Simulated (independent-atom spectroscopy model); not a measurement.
# Na₂TiF₆: photoelectron survey

Material: Na₂TiF₆, density 2.849 g/cm³ (from a DFT-relaxed cell). Simulated survey. Each area is atoms × Dirac-Hartree-Slater cross section × dipole angular factor (unpolarised light) × TPP-2M mean free path, with flat transmission and tabulated elemental binding energies, so there are no chemical shifts. The TPP-2M gap parameter is set to 0, which shortens the paths if the solid is an insulator. Listed are full shells bound by more than 14 eV, with kinetic energy above 150 eV and area above 1 % of the strongest (a doublet is listed only if both partners pass the cuts on binding and kinetic energy, and then whole if its stronger partner passes 1 %); Auger lines and the 2s levels of N, O and F are left out, and shallow levels are bands in real solids.

Conditions: photon energy 1486.7 eV, 54.7° between source and analyser.

| binding energy (eV) | assignment | relative intensity |
| --- | --- | --- |
| 30.5 | Na 2p | 2.3 |
| 32.6 | Ti 3p | 4.8 |
| 58.7 | Ti 3s | 2.8 |
| 63.5 | Na 2s | 5.0 |
| 453.8 | Ti 2p3/2 | 23.3 |
| 460.2 | Ti 2p1/2 | 12.0 |
| 560.9 | Ti 2s | 13.8 |
| 685.4 | F 1s | 100.0 |
| 1070.8 | Na 1s | 40.9 |

Question: How do the shares of the listed intensity compare with the atomic fractions?

Answer: F: 48.8 % of the intensity, 66.7 % of the atoms; Ti: 27.6 % of the intensity, 11.1 % of the atoms; Na: 23.5 % of the intensity, 22.2 % of the atoms. Subshell cross sections and mean free paths differ from peak to peak.
